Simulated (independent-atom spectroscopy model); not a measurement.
# Microprobe k-ratios of Nd₅Sb₃

Material: Nd₅Sb₃, density 7.302 g/cm³ (from a DFT-relaxed cell). k-ratios are calculated against notional pure-element standards by Monte Carlo with 8000 tracks; absorption is included, secondary fluorescence is not, and H to Be give no line.

Input settings:

```yaml
task: "epma"
elements: ["Nd", "Sb"]
counts: [5, 3]
density: 7.302   # g/cm^3
beam_energy: 20.0   # keV
take_off_angle: 40   # deg
```

Beam 20 keV at normal incidence, take-off angle 40°.

```tsv
line	mass share (%)	k-ratio	k / mass fraction	escaping fraction	mean depth (nm)
Nd Lα	66.4	0.626	0.94	0.85	330
Sb Lα	33.6	0.320	0.95	0.79	360
```

Run: 1.0 s of CPU time on 1 thread of Intel(R) Xeon(R) Processor @ 2.60GHz (shared host), peak memory 0.87 GiB. The time includes the standards where they had not yet been cached.
